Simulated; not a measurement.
Unnamed-code input:

Unnamed-code input:
```yaml
crystal:
  lattice:
    - [2.8951562875, 0.0, 0.0]
    - [-1.4475781438, 2.5072788929, 0.0]
    - [0.0, 0.0, 9.1426071968]
  atoms:
    - { symbol: Ti, position: [0.6666666667, 0.3333333333, 0.0] }
    - { symbol: Ti, position: [0.3333333333, 0.6666666667, 0.751080508] }
    - { symbol: Ti, position: [0.3333333333, 0.6666666667, 0.248919492] }
    - { symbol: Al, position: [0.6666666667, 0.3333333333, 0.5] }
kpoints:
  mp_grid: { grid: [16, 16, 5] }
basis: { xc_grid: 2 }
hamiltonian:
  xc: pbesol
  pseudopotentials: { kind: paw }
scf:
  occupations: { method: gaussian, width: 0.1 }
relax:
  f_tol: 0.002
  max_steps: 60
  cell: { stress_tol: 0.015 }
output: { eigenvalues: true }
```

Output (shortened):

```
Relaxation: its limit of steps is 60 (relax.max_steps)
Pseudopotentials: kind: paw
Pseudopotential: Ti, paw, valence charge 12
Pseudopotential: Al, paw, valence charge 3
Functional definition: PBEsol
Crystal: 4 atoms, lattice volume = 66.366 Å³
Basis set: ecut = 420 eV, 1267 PW (Γ), exchange–correlation on 40×40×128 points (8 copies of the dense FFT grid, shifted against one another)
Bands: 24, of which v1, the nominal top of the filled ones, is band 20 counted from 1 (19 counted from 0)
Symmetry: 12 space group operations
Space group: P-6m2 (ITA 187), of the structure as read, at distance tolerance 4.0e-5 Å
k-points: 90 of 1280 (time reversal used)
PAW frozen core: Ti, regenerated for the run's functional, and the local potential with it
PAW frozen core: Al, regenerated for the run's functional, and the local potential with it
Initial wavefunctions: pseudopotential atomic-orbital guess
Eigensolver: davidson
Functional: x = pbesol(κ = 0.804, μ = 0.12345679012345678), c = pbesol(β = 0.046)
all-band conjugate gradients solve this SCF's bands
SCF 1 converged in 8 iterations: F = -7946.760379 eV  dr2 = 3.71e-8
relax step   1: F+E_penalty+E_count = -7946.76037919 eV  Δ(F+E_penalty+E_count) = +0.000e0 eV  max|allowed force component| = 1.907e-2 eV/Å  Δτ_max = 0.0000 Å  P = -0.018 GPa  Ω = 66.366 Å³  (8 SCF iters, dr2 threshold 1.00e-7 eV, accepted)
density extrapolation: transplant  |δρ|_rms = 2.937e-2 e/Å³  SAD shift = 9.458e-3 e/Å³
Crystal: 4 atoms, lattice volume = 66.364 Å³
Initial density: handed on by an earlier stage of this run
Initial wavefunctions: those handed on with the density
SCF 2 converged in 6 iterations: F = -7946.760455 eV  dr2 = 2.02e-8
relax step   2: F+E_penalty+E_count = -7946.76045497 eV  Δ(F+E_penalty+E_count) = -7.579e-5 eV  max|allowed force component| = 1.306e-2 eV/Å  Δτ_max = 0.0042 Å  P = +0.014 GPa  Ω = 66.364 Å³  energy of the carried Pulay correction = +2.674e-7 eV  (6 SCF …
density extrapolation: transplant  |δρ|_rms = 2.937e-2 e/Å³  SAD shift = 3.757e-3 e/Å³
Crystal: 4 atoms, lattice volume = 66.371 Å³
SCF 3 converged in 6 iterations: F = -7946.760476 eV  dr2 = 8.06e-10
relax step   3: F+E_penalty+E_count = -7946.76047567 eV  Δ(F+E_penalty+E_count) = -2.069e-5 eV  max|allowed force component| = 1.094e-3 eV/Å  Δτ_max = 0.0017 Å  P = -0.006 GPa  Ω = 66.371 Å³  energy of the carried Pulay correction = -6.784e-7 eV  (6 SCF …
Crystal: 4 atoms, lattice volume = 66.371 Å³
Initial wavefunctions: pseudopotential atomic-orbital guess (no wavefunctions were taken with the density)
SCF 4 converged in 6 iterations: F = -7946.760477 eV  dr2 = 2.04e-12
relax step   4: F+E_penalty+E_count = -7946.76047671 eV  Δ(F+E_penalty+E_count) = -1.046e-6 eV  max|allowed force component| = 1.075e-3 eV/Å  Δτ_max = 0.0000 Å  P = -0.006 GPa  Ω = 66.371 Å³  stress off target by 1.02e-2 GPa  SCF on the basis re-selected at …
SCF converged after 6 iterations
Free energy (F): -7946.760477 eV
Harris-Foulkes:  -7946.760477 eV  (|F-HF|=0.00e0)
Internal energy: -7946.742307 eV  (E = F + TS)
E sigma→0 (E₀):  -7946.751392 eV
Entropy (-TS):   -0.018170 eV (-4.542 meV/atom)
Fermi energy:    12.135337 eV
--- Per-component energies (eV) ---
  E_band       = -482.783007
  E_kinetic    = 841.483050
  E_local      = -3498.611074  (includes V_loc(G=0)·N_el)
  E_nonlocal   = 38.319283
  E_hartree    = 1522.916276
  E_xc         = -330.322464
  E_vxc        = -394.739658  (∫ρ·V_xc dr)
  E_paw        = -3522.253773  (= ΣΔE_a)
  E_vpaw       = -515.067519  (= ΣTr[D̂ρ^β])
  E_aug_tail   = 0.000321  (compensation charges beyond the density's cutoff)
  E_ewald      = -2998.711218
  E_core_change = 0.437292  (= ΣΔE_core)
  E_smearing   = -0.018170  (= −TS)
  E_closure    =  0.000000  (closes the sum)
  Σ components = -7946.760477   (vs F -7946.760477, Δ=0.00e0)
--- Forces (eV/Å), atoms counted from 1 ---
  atom   1  Ti     0.00000000     0.00000000     0.00000000
  atom   2  Ti     0.00000000     0.00000000     0.00107473
  atom   3  Ti     0.00000000     0.00000000    -0.00107473
  atom   4  Al     0.00000000     0.00000000     0.00000000
  max |Σ_I F_I| component: 6.25e-17 eV/Å
--- Stress (GPa, compression-positive) ---
       -0.010236       0.000000       0.000000
        0.000000      -0.010236       0.000000
        0.000000       0.000000       0.003139
  P = ⅓ Tr σ = -0.0058 GPa (-0.058 kbar)
  The stress holds the Pulay correction. Without it, at fixed plane waves, as pw.x and ABINIT print it: P = -0.0282 GPa
  The stress includes an estimate of the error left by incomplete SCF convergence (largest component 0.0000 GPa).
--- Band table (eV; the first three rows and the last of 90) ---
  k-point 0: bands = ["-44.2479", "-44.1943", "-44.1201", "-20.9221", "-20.6398", "-20.3094", "-20.2742", "-20.2742", "-20.2334", "-20.2334", "-20.1851", "-20.1851", "3.6024", "7.0507", "7.2952", "9.6174", "11.3682", "12.6944", "12.9269", "12.9944", …
  k-point 1: bands = ["-44.2479", "-44.1944", "-44.1201", "-20.9226", "-20.6389", "-20.3098", "-20.2742", "-20.2742", "-20.2334", "-20.2334", "-20.1851", "-20.1851", "3.6169", "6.6442", "7.8395", "9.5087", "11.2697", "12.6718", "12.9414", "12.9955", …
  k-point 2: bands = ["-44.2479", "-44.1944", "-44.1201", "-20.9233", "-20.6374", "-20.3106", "-20.2742", "-20.2742", "-20.2334", "-20.2334", "-20.1851", "-20.1851", "3.6413", "6.3594", "8.5118", "9.1618", "11.1189", "12.6416", "12.9611", "12.9973", …
  k-point 89: bands = ["-44.0983", "-44.0972", "-44.0753", "-20.7665", "-20.7552", "-20.6988", "-20.6057", "-20.5955", "-20.5427", "-20.4913", "-20.3819", "-20.3634", "9.5739", "10.4239", "10.4846", "10.8047", "10.8890", "10.9782", "11.2857", "11.4773", …
  band table: 24 of 24 bands, residual norms ≤ 1.0e-3 eV
--- Relaxed structure (3 steps of the walk, 3 accepted, 1 SCFs on fresh bases) ---
  F+E_penalty+E_count = -7946.76047671 eV   max|allowed force component| = 1.075e-3 eV/Å   (the final SCF, on the basis selected at the relaxed cell)
to start a new deck from the relaxed geometry:
  cell:  # Å, volume = 66.3707 Å³
    - [2.8968002029924538, 2.8883761327610337e-11, 0.0]
    - [-1.4484001015212413, 2.508702565464942, 0.0]
    - [0.0, 0.0, 9.132899332900731]
  atoms:
    - { symbol: Ti, position: [0.6666666666666667, 0.3333333333333333, 0.0] }
    - { symbol: Ti, position: [0.3333333333333334, 0.6666666666666669, 0.7513544940524903] }
    - { symbol: Ti, position: [0.3333333333333334, 0.6666666666666669, 0.24864550594750992] }
    - { symbol: Al, position: [0.6666666666666667, 0.3333333333333333, 0.5000000000000001] }
```

Cost: roughly 40 core-seconds on shared cores.

The first step of the workflow began from a Materials Project structure, measured or hypothetical; the Crystallography Open Database copy checked does not list it. With Ti and Al taken as one species the cell has the higher symmetry P6_3/mmc, so it may be an ordered model of a mixed-site phase. It is not the phase usual at ambient conditions (space group No. 194). Symmetry was held in the PBEsol relaxation; its stability against distortions is not shown here. The run is not spin-polarised.

Potentials: the later of the program's two PAW sets.

The unnamed code is a plane-wave DFT program.
